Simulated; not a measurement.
NaBr (rock salt, Fm-3m) at seven volumes, r²SCAN in a plane-wave PAW code, scaled uniformly. One row is withheld.

```tsv
V (Å³/atom)	P (GPa)	gap on the k-mesh (eV)
23.930	2.64	5.32
24.719	1.61	5.20
25.508	0.74	5.09
26.297	0.00	4.98
27.086	-0.62	4.89
27.875	-1.14	4.80
28.664	?	?
```

Task: Fit the shown pressures and predict the withheld one.

Result: P = (3/2)B₀(x^(7/2) − x^(5/2))[1 + (3/4)(B′ − 4)(x − 1)] with x = (V₀/V)^(2/3). Least squares on the six rows gives V₀ = 26.300 Å³/atom, B₀ = 22.5 GPa, B′ = 4.63. At V = 28.664, x = 0.9442 and P = -1.59 GPa. The run itself gave -1.57 GPa.

Task: Do the same for the gap.

Result: A parabola in y = ln(V/V₀) gives E_g = 4.98 + (-3.3)y + (3)y² eV; at y = 0.0861 that is 4.72 eV. The run gave 4.72 eV.

Symmetry was held in the r²SCAN relaxation; phonons on a q-mesh show no instability. Scalar-relativistic: spin–orbit coupling is off unless named, which matters more the heavier the elements.

Potentials: the later of the program's two PAW sets.
